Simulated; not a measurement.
The relaxed structure here is a generated cell of WSe2: the first start was made by placing the elements on the sites of a structure type, and the end was not matched to a known phase here, so it may be hypothetical. Known forms of WSe2 include space group No. 194.

A relaxed structure of WSe2. Space group Fd-3m (No. 227), AFLOW prototype AB2_cF48_227_c_e (as in Ti2C). Calculation: PBEsol (plane waves to 420 eV, PAW, scalar-relativistic).

```xyz
12
Lattice="0.0000 4.8830 4.8830 4.8830 0.0000 4.8830 4.8830 4.8830 0.0000" Properties=species:S:1:pos:R:3 pbc="T T T"
W      1.2208     1.2208     1.2208
W      1.2208     3.6623     3.6623
W      3.6623     1.2208     3.6623
W      3.6623     3.6623     1.2208
Se     3.7579     3.7579     3.7579
Se     3.7579     6.0082     6.0082
Se     6.0082     3.7579     6.0082
Se     6.0082     6.0082     3.7579
Se     8.4497     8.4497     8.4497
Se     8.4497     6.1994     6.1994
Se     6.1994     8.4497     6.1994
Se     6.1994     6.1994     8.4497
```

```json
{
  "volume_per_atom": "19.41 Å³",
  "band_gap": "zero (metallic)",
  "Density of states at the Fermi level": "about 0.69 states/eV/atom (0.05 eV Fermi–Dirac broadening, 7×7×7 k-mesh)",
  "shortest_distances": "Se–W 2.54 Å; Se–Se 3.18 Å; W–W 3.45 Å",
  "k-mesh": "7×7×7"
}
```

Band energies at high-symmetry points (eV from the Fermi level; labels of this space group; no spin-orbit coupling), from −5 eV up to 4.2 eV:

| point | energies |
|---|---|
| Γ | -4.18 -4.18 -3.89 -3.89 -3.89 -3.58 -3.58 -3.58 -2.54 -2.54 -2.54 -2.48 -2.32 -2.32 -2.32 -2.32 -2.32 -0.73 -0.73 -0.73 -0.16 -0.16 -0.16 0.92 0.92 0.92 1.29 1.29 1.29 2.91 2.91 2.91 3.05 3.05 3.62 |
| X | -4.93 -4.93 -4.77 -4.77 -4.38 -4.38 -4.35 -4.35 -4.07 -4.07 -3.78 -3.78 -3.36 -3.36 -2.30 -2.30 -1.98 -1.98 -1.65 -1.65 0.03 0.03 0.73 0.73 0.97 0.97 1.11 1.11 1.55 1.55 1.80 1.80 2.25 2.25 3.52 3.52 |
| U | -4.98 -4.94 -4.72 -4.25 -4.13 -4.01 -3.83 -3.80 -3.61 -3.59 -3.03 -2.96 -2.89 -2.81 -2.13 -1.79 -1.25 -0.79 -0.22 -0.07 0.07 0.67 0.79 1.00 1.05 1.12 1.45 1.61 1.84 1.97 2.81 2.94 3.15 3.27 |
| K | -4.98 -4.94 -4.72 -4.25 -4.13 -4.01 -3.83 -3.80 -3.61 -3.59 -3.03 -2.96 -2.89 -2.81 -2.13 -1.79 -1.25 -0.79 -0.22 -0.07 0.07 0.67 0.79 1.00 1.05 1.12 1.45 1.61 1.84 1.97 2.81 2.94 3.15 3.27 |
| L | -4.95 -4.95 -4.85 -4.45 -4.37 -4.37 -4.22 -3.99 -3.99 -3.36 -2.54 -2.54 -2.44 -2.44 -1.58 -1.43 -1.43 -1.11 -1.11 -0.93 0.05 0.30 0.30 0.31 0.35 0.35 0.91 1.23 1.23 3.17 3.17 3.19 3.37 3.37 3.71 3.77 3.77 |
| W | -4.60 -4.60 -3.94 -3.94 -3.88 -3.88 -3.54 -3.54 -3.10 -3.10 -2.79 -2.79 -2.21 -2.21 -0.64 -0.64 -0.44 -0.44 0.49 0.49 0.78 0.78 1.19 1.19 1.60 1.60 2.01 2.01 2.42 2.42 3.59 3.59 4.09 4.09 |

No spin polarisation in the result.

The run could not lose the symmetry of its start: the end is stationary, and may be a saddle point rather than a minimum.
